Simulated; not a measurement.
Crystals of one structure type (zinc blende) and one family of elements, relaxed and computed with an electronic-structure code at the PBEsol level (PAW); HSE06 gaps on those cells.

```csv
crystal,gap (eV),HSE06 gap (eV)
InP,0.57,1.45
BAs,1.08,1.82
AlSb,1.14,1.76
AlAs,1.34,2.09
AlP,1.45,?
GaN,1.70,3.00
BN,4.30,5.80
```

Question: Fit a straight line to E_g(HSE06) against E_g and predict the withheld value.

Answer: Least squares on the 6 shown rows: E_g(HSE06) = 1.214 × E_g + (0.604), with a scatter of 0.19. For AlP this gives 2.36. The run itself gave 2.28, within the scatter.

All cells were relaxed under the symmetry of their starts (and spin orders); stability against distortions was not tested throughout. Scalar-relativistic: spin–orbit coupling is off unless named, which matters more the heavier the elements.

Potentials: the later of the program's two PAW sets.
